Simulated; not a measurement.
Input file for the unnamed code:

Unnamed-code input:
```yaml
crystal:
  lattice:
    - [9.5107718938, 0.0, 0.0]
    - [-4.7553859469, 8.2365700696, 0.0]
    - [0.0, 0.0, 3.4918734114]
  atoms:
    - { symbol: Lu, position: [0.6666666667, 0.3333333333, 0.25] }
    - { symbol: Lu, position: [0.3333333333, 0.6666666667, 0.75] }
    - { symbol: Cl, position: [0.7840859517, 0.2159140483, 0.75] }
    - { symbol: Cl, position: [0.2159140483, 0.7840859517, 0.25] }
    - { symbol: Cl, position: [0.5681719034, 0.7840859517, 0.25] }
    - { symbol: Cl, position: [0.4318280966, 0.2159140483, 0.75] }
    - { symbol: Cl, position: [0.7840859517, 0.5681719034, 0.75] }
    - { symbol: Cl, position: [0.2159140483, 0.4318280966, 0.25] }
kpoints:
  mp_grid: { grid: [4, 4, 8] }
  band_path:
    path:
      - [[0.0, 0.0, 0.0], [0.5, 0.0, 0.0], [0.3333333333, 0.3333333333, 0.0], [0.0, 0.0, 0.0], [0.0, 0.0, 0.5], [0.5, 0.0, 0.5], [0.3333333333, 0.3333333333, 0.5], [0.0, 0.0, 0.5]]  # Γ-M-K-Γ-A-L-H-A
      - [[0.5, 0.0, 0.5], [0.5, 0.0, 0.0]]  # L-M
      - [[0.3333333333, 0.3333333333, 0.5], [0.3333333333, 0.3333333333, 0.0]]  # H-K
      - [VBM, CBM]
    npoints: 12
hamiltonian:
  xc: r2scan
  pseudopotentials: { kind: paw }
scf:
  n_extra_bands: 16
  convergence: { dr2_threshold: 0.0000000001 }
  occupations: { method: fixed }
checkpoint: { write: static.run }
output:
  forces: true
  stress: true
  eigenvalues: true
  cutoff_correction: 700 eV
  dos:
    e_range: [-15.0, 12.0]
    de: 0.05
    nscf_kmesh: { grid: [5, 5, 12] }
    projected: { site_lists: { cell: [Cl, Lu] } }
```

Output (shortened):

```
Lu: projections on atomic orbitals take those of the free atom [Kr 4d10] 4f14 5s2 5p6 5d1 6s2, of charge +0.00 (hamiltonian.pseudopotentials.projection_atoms) …
Pseudopotentials: kind: paw
Pseudopotential: Lu, paw, valence charge 25
Pseudopotential: Cl, paw, valence charge 7
Functional definition: r2SCAN
Crystal: 8 atoms, lattice volume = 273.540 Å³
Basis set: ecut = 500 eV, 7027 PW (Γ), exchange–correlation on 288×288×108 points (64 copies of the dense FFT grid, shifted against one another)
Bands: 62, of which v1, the nominal top of the filled ones, is band 46 counted from 1 (45 counted from 0)
Symmetry: 24 space group operations
Space group: P63/mmc (ITA 194), of the structure as read, at distance tolerance 6.5e-5 Å
k-points: 20 of 128
PAW frozen core: Lu, regenerated for the run's functional
PAW frozen core: Cl, regenerated for the run's functional
Initial wavefunctions: pseudopotential atomic-orbital guess
Eigensolver: davidson
Functional: x = r2scan, c = r2scan; τ floored in thin density (d = 2e-4 eV/Å³)
SCF iter   1: F=—  HF=-36008.210449 eV  |F-HF|=—  |Δ(HF+E_count)|=         —  Δρ=5.79e-3  dr2=6.80e-2  dr2_τ=6.22e-2  ethr=1.77e-3  ⟨swp⟩=4.8  Hψ=3969  notcnv=0  defer=262
all-band conjugate gradients solve this SCF's bands
preconditioner: auto → Resta (q_TF=auto, 2.275 Å⁻¹)
SCF iter   2: F=—  HF=-36008.261216 eV  |F-HF|=—  |Δ(HF+E_count)|=   5.08e-2  Δρ=3.76e-3  dr2=3.42e-2  dr2_τ=5.82e-3  ethr=7.39e-5  ⟨swp⟩=3.0  Hψ=2978  notcnv=0  defer=277
SCF iter   3: F=—  HF=-36008.243164 eV  |F-HF|=—  |Δ(HF+E_count)|=   1.81e-2  Δρ=2.22e-3  dr2=1.11e-2  dr2_τ=4.93e-4  ethr=3.71e-5  ⟨swp⟩=3.0  Hψ=2032  notcnv=0  defer=278
SCF iter   4: F=—  HF=-36008.243367 eV  |F-HF|=—  |Δ(HF+E_count)|=   2.03e-4  Δρ=2.86e-4  dr2=1.99e-4  dr2_τ=4.92e-5  ethr=1.21e-5  ⟨swp⟩=3.5  Hψ=2347  notcnv=0  defer=279
SCF iter   5: F=—  HF=-36008.243424 eV  |F-HF|=—  |Δ(HF+E_count)|=   5.67e-5  Δρ=8.81e-5  dr2=2.31e-5  dr2_τ=2.45e-6  ethr=2.16e-7  ⟨swp⟩=2.0  Hψ=1693  notcnv=0  defer=278
SCF iter   6: F=—  HF=-36008.243434 eV  |F-HF|=—  |Δ(HF+E_count)|=   1.01e-5  Δρ=2.13e-5  dr2=3.07e-6  dr2_τ=1.47e-7  ethr=2.51e-8  ⟨swp⟩=2.2  Hψ=1811  notcnv=0  defer=216
SCF iter   7: F=—  HF=-36008.243811 eV  |F-HF|=—  |Δ(HF+E_count)|=   3.78e-4  Δρ=6.66e-6  dr2=2.43e-7  dr2_τ=1.10e-8  ethr=3.34e-9  ⟨swp⟩=2.0  Hψ=1675  notcnv=0  defer=213
SCF iter   8: F=—  HF=-36008.243812 eV  |F-HF|=—  |Δ(HF+E_count)|=   1.10e-7  Δρ=1.64e-6  dr2=1.69e-8  dr2_τ=1.46e-9  ethr=2.65e-10  ⟨swp⟩=2.0  Hψ=1867  notcnv=0  defer=213
SCF iter  10: F=-36008.243812 eV  HF=-36008.243812 eV  |F-HF|=7.28e-11  |Δ(HF+E_count)|=  6.84e-10  Δρ=1.15e-7  dr2=5.33e-11  dr2_τ=4.57e-12  ethr=1.00e-12  ⟨swp⟩=14.1  Hψ=7689  notcnv=0
SCF 1 converged in 10 iterations: F = -36008.243812 eV  dr2 = 5.33e-11
NSCF: frozen V_eff on 28 k-points
NSCF: frozen V_eff on 28 k-points
NSCF: frozen V_eff on 28 k-points
NSCF: frozen V_eff on 28 k-points
NSCF: frozen V_eff on 6 k-points
NSCF: frozen V_eff on 8 k-points
NSCF: frozen V_eff on 4 k-points
NSCF: frozen V_eff on 8 k-points
NSCF: frozen V_eff on 4 k-points
NSCF: frozen V_eff on 5 k-points
NSCF: frozen V_eff on 124 k-points
NSCF: frozen V_eff on 35 k-points
SCF converged after 10 iterations
Free energy (F): -36008.243812 eV
Harris-Foulkes:  -36008.243812 eV  (|F-HF|=7.28e-11)
Internal energy: -36008.243812 eV  (E = F + TS)
E sigma→0 (E₀):  -36008.243812 eV
Estimated correction to a cutoff of 700 eV: -0.008445 eV
Fermi energy:    0.674315 eV
--- Per-component energies (eV) ---
  E_band       = -763.148503
  E_kinetic    = 1801.050183
  E_local      = -23989.748933  (includes V_loc(G=0)·N_el)
  E_nonlocal   = 1310.242794
  E_hartree    = 10338.648952
  E_xc         = -1054.811509
  E_vxc        = -1394.502493  (∫ρ·V_xc dr)
  E_paw        = -18764.843853  (= ΣΔE_a)
  E_vpaw       = 757.444884  (= ΣTr[D̂ρ^β])
  E_aug_tail   = 0.000247  (compensation charges beyond the density's cutoff)
  E_vtau       = 75.067219  (kinetic-family band-sum trace: ∫τ·v_τ [+ j·A + Jᵃ·Aᵃ] dr)
  E_ewald      = -5649.318298
  E_core_change = 0.536605  (= ΣΔE_core)
  E_smearing   =  0.000000  (= −TS)
  E_closure    = 0.000000  (closes the sum)
  Σ components = -36008.243812   (vs F -36008.243812, Δ=0.00e0)
  [band-id]    e_kinetic+e_local+e_nonlocal+2·e_hartree+e_vxc+e_vpaw+e_augmentation_tail+e_vtau = -763.148195   (vs E_band -763.148503, Δ=3.08e-4)
--- Forces (eV/Å), atoms counted from 1 ---
  atom   1  Lu     0.00000000     0.00000000     0.00000000
  atom   2  Lu     0.00000000     0.00000000     0.00000000
  atom   3  Cl     0.00214866    -0.00124053     0.00000000
  atom   4  Cl    -0.00214866     0.00124053     0.00000000
  atom   5  Cl     0.00214866     0.00124053     0.00000000
  atom   6  Cl    -0.00214866    -0.00124053     0.00000000
  atom   7  Cl     0.00000000     0.00248106     0.00000000
  atom   8  Cl     0.00000000    -0.00248106     0.00000000
  max |Σ_I F_I| component: 1.73e-18 eV/Å
--- Stress (GPa, compression-positive) ---
        0.006698       0.000000       0.000000
        0.000000       0.006698       0.000000
        0.000000       0.000000       0.000495
  P = ⅓ Tr σ = 0.0046 GPa (0.046 kbar)
  The stress holds the Pulay correction. Without it, at fixed plane waves, as pw.x and ABINIT print it: P = -0.0122 GPa
  The stress includes an estimate of the error left by incomplete SCF convergence (largest component  0.0000 GPa …
--- Band table (eV; the first three rows and the last of 20) ---
  k-point 0: bands = ["-55.0462", "-55.0462", "-25.1516", "-25.1516", "-25.1512", "-25.1512", "-24.9354", "-24.9354", "-13.4844", "-13.3456", "-12.8483", "-12.8483", "-12.7828", "-12.7828", "-2.6851", "-2.3597", "-2.2366", "-2.2366", "-2.2100", "-2.2100", "-2.1725", "-2.1725", "-2.1703", "-2.1703", "-2.1580", "-2.1466", "-2.1258", "-2.1243", "-2.1227", "-2.1209", "-1.2314", "-1.2314", "-0.8453", "-0.8453", "-0.2833", "-0.2833", "-0.2444", "-0.2444", "-0.2348", "-0.0825", "-0.0825", "0.0310", "0.0310", "0.2039", "0.3495", "0.6684", "4.8368", "5.2738", "7.0820", "7.0820", "7.3681", "7.4025", "7.4025", "8.4040", "8.4040", "8.4808", "8.4808", "9.7542", "9.7722", "9.8309", "9.8309", "10.1733"]
  k-point 1: bands = ["-55.0448", "-55.0448", "-25.1433", "-25.1433", "-25.1429", "-25.1429", "-24.9828", "-24.9828", "-13.3885", "-13.2566", "-12.8387", "-12.8387", "-12.7784", "-12.7784", "-2.5215", "-2.2852", "-2.2312", "-2.2312", "-2.2025", "-2.2025", "-2.1772", "-2.1772", "-2.1697", "-2.1697", "-2.1532", "-2.1437", "-2.1314", "-2.1196", "-2.1118", "-2.0627", "-1.1844", "-1.1844", "-1.0739", "-1.0739", "-0.5475", "-0.5475", "-0.2436", "-0.2436", "-0.2389", "-0.1707", "-0.1360", "-0.0777", "-0.0777", "0.0591", "0.0591", "0.6743", "5.2786", "5.7226", "7.1269", "7.1269", "7.3728", "7.3728", "7.6752", "8.2150", "8.2150", "8.4447", "8.4447", "9.9797", "9.9825", "10.1284", "10.1284", "10.9191"]
  k-point 2: bands = ["-55.0415", "-55.0415", "-25.1231", "-25.1231", "-25.1228", "-25.1228", "-25.0948", "-25.0948", "-13.1493", "-13.0411", "-12.8152", "-12.8152", "-12.7693", "-12.7693", "-2.2871", "-2.2722", "-2.2124", "-2.2124", "-2.1997", "-2.1997", "-2.1565", "-2.1565", "-2.1558", "-2.1558", "-2.1422", "-2.1367", "-2.1223", "-2.1188", "-1.9527", "-1.7874", "-1.4607", "-1.4607", "-1.2329", "-1.2329", "-1.0723", "-1.0364", "-0.8398", "-0.8398", "-0.4559", "-0.4559", "-0.1996", "-0.1996", "0.0056", "0.1606", "0.1606", "0.6726", "6.3001", "6.7543", "7.0705", "7.0705", "7.1333", "7.1333", "8.1345", "8.1345", "8.4645", "8.6626", "8.6626", "9.9900", "10.3975", "10.8792", "10.8792", "11.2679"]
  k-point 19: bands = ["-55.0368", "-55.0368", "-25.2482", "-25.2482", "-25.0942", "-25.0942", "-25.0942", "-25.0942", "-12.7710", "-12.7710", "-12.7707", "-12.7707", "-12.7602", "-12.7602", "-2.5472", "-2.5472", "-2.1628", "-2.1628", "-2.1615", "-2.1615", "-2.1276", "-2.1276", "-2.1273", "-2.1273", "-2.0930", "-2.0930", "-2.0930", "-2.0930", "-1.9485", "-1.9485", "-1.6197", "-1.6197", "-1.6050", "-1.6050", "-1.2462", "-1.2462", "-1.2172", "-1.2172", "-1.1418", "-1.1418", "0.1588", "0.1588", "0.1876", "0.1876", "0.4974", "0.4974", "6.4916", "6.4916", "6.6033", "6.6033", "8.4551", "8.4551", "9.0167", "9.0167", "9.0840", "9.0840", "9.7168", "9.7168", "10.9305", "10.9305", "11.2935", "11.2935"]
  band table: 62 of 62 bands, residual norms ≤ 1.0e-3 eV
```

Cost: very roughly 5 core-minutes on shared cores.

Space group P6_3/mmc. The first step of the workflow began from a Materials Project structure, measured or hypothetical; the Crystallography Open Database copy checked does not list it. Whether it is the stable phase at ambient conditions was not checked. The r²SCAN relaxation kept the symmetry of its start; whether a distortion lowers the energy is not shown. A crystal of weakly bound chains computed without a dispersion correction: the cell and the soft elastic constants depend strongly on that. Spin–orbit coupling is left out wherever it is not named.

Potentials: the later of the program's two PAW sets.

The unnamed code is a plane-wave DFT program.
